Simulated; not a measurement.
# How far is this NaHg₂ from the hull?

Level of theory: DFT PBE, scalar-relativistic, plane waves, PAW. All cells share a 420 eV cutoff and Γ-centred k meshes spaced at most about 0.3 Å⁻¹ (about 0.25 or finer for metals, 2π included). No spin polarisation.

Formation energies are uncorrected and refer to the elements' standard structures at the same level. The references include crystalline Hg.

These are static total energies at zero pressure. These runs have no spin–orbit coupling, which can matter for Hg.

The competitors are the elements and 6 reference phases of this chemical system (from databases or known types: Na3Hg, Na3Hg2, Na8Hg3, NaHg, NaHg2, NaHg3), relaxed at the same level; other known phases may be missing.

The candidate was reached from: ordered superstructure of fcc.

```
CELL_PARAMETERS angstrom
3.54808 0.00000 0.00000
-1.77404 3.07273 0.00000
0.00000 0.00000 7.47765
ATOMIC_POSITIONS crystal
Na 0.00000 0.00000 0.00000
Hg 0.33333 0.66667 0.67021
Hg 0.66667 0.33333 0.32979
```

Q: Is it stable, and against what?

A: Not the lowest form: another structure of the same formula lies lower. Its formation energy is -0.164 eV/atom. The lowest competing phase at this composition is this:

```
phase       space group  source  share of atoms  ΔE_f (eV/atom)
NaHg2  P6/mmm (No. 191)     COD          1.0000          -0.253
```

The candidate lies 89 meV/atom above this phase (90 meV/atom from unrounded values). The candidate matches no cell in the subsets of the Crystallography Open Database and the Materials Project at hand. It is metastable at best. Checks: no imaginary mode on a 2×2×1 q mesh. 
